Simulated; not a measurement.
# AcN in the PbO-type structure

Computed with an electronic-structure code (plane waves, PAW, 600 eV cutoff): PBE, scalar-relativistic, no spin polarisation, 6×3×6 k-mesh, Gaussian smearing of 0.05 eV. The datasets are the program's generated set soft_2.

```
CELL_PARAMETERS angstrom
4.61892 0.00000 0.00000
0.00000 9.23785 0.00000
0.00000 0.00000 3.99221
ATOMIC_POSITIONS crystal
Ac 0.50000 0.00000 0.25839
Ac 0.00000 0.25000 0.74161
N 0.00000 0.00000 0.00000
N 0.50000 0.25000 0.00000
Ac 0.50000 0.50000 0.25839
Ac 0.00000 0.75000 0.74161
N 0.00000 0.50000 0.00000
N 0.50000 0.75000 0.00000
```

The structure was built from a prototype; whether the compound forms in it isn't claimed.

The cell above (space group P4/nmm at a tolerance of 0.05 Å) comes from a relaxation within its symmetry on a finer mesh. All atoms were then moved at random (spread 0.15 Å) and the cell was relaxed without symmetry at fixed volume.

Q: Does the structure survive?

A: It doesn't stay. The energy falls by 72.2 meV/atom and the symmetry goes from P4/nmm to Pmmn (No. 59, tolerance 0.05 Å). The gap goes from 0.84 eV to 0.50 eV.

The relaxed cell:

```
CELL_PARAMETERS angstrom
3.97362 -0.00001 -0.01033
-0.00002 10.80572 0.00118
-0.00892 0.00051 3.96722
ATOMIC_POSITIONS crystal
Ac 0.50835 0.00111 0.22883
Ac 0.00601 0.25107 0.73937
N 0.00472 0.00137 0.80620
N 0.50940 0.25128 0.16203
Ac 0.50834 0.50113 0.22876
Ac 0.00604 0.75108 0.73954
N 0.00472 0.50142 0.80607
N 0.50932 0.75130 0.16210
```

Conventional cell at that tolerance: a = 3.97 Å, b = 5.40 Å, c = 3.97 Å, α = 90.00°, β = 90.00°, γ = 90.00°.

```
step (a selection, trial steps included)  E − E(end) (meV/atom)
                                       1                  299.1
                                       2                  121.4
                                       3                   65.3
                                       4                   47.6
                                       5                   21.2
                                       6                    2.4
                                       7                    2.3
                                       8                    0.4
                                       9                    0.3
                                      10                    0.5
                                      11                    0.3
                                      12                    0.0
```

Kohn–Sham gaps of semilocal functionals lie under measured ones, often by a third or more. Spin–orbit coupling, which matters for such heavy elements, is left out. The k-mesh is coarse, so small energy differences aren't converged.

Wall-clock times with 8 atoms in the input, where recorded: PBE single point, 6.9 s; PBE fixed-volume relaxation, 4 min. They ran on 2 threads of AMD EPYC 9R45 (Zen 5). Launch command: `dft run input.yaml --threads 2 --pin off --max-ram 3072MiB --backend cpu --events-out ev --progress --plain --runs-dir out`. This isn't a like-for-like benchmark. The hosts were shared, so the times are rough. The program was a development build.
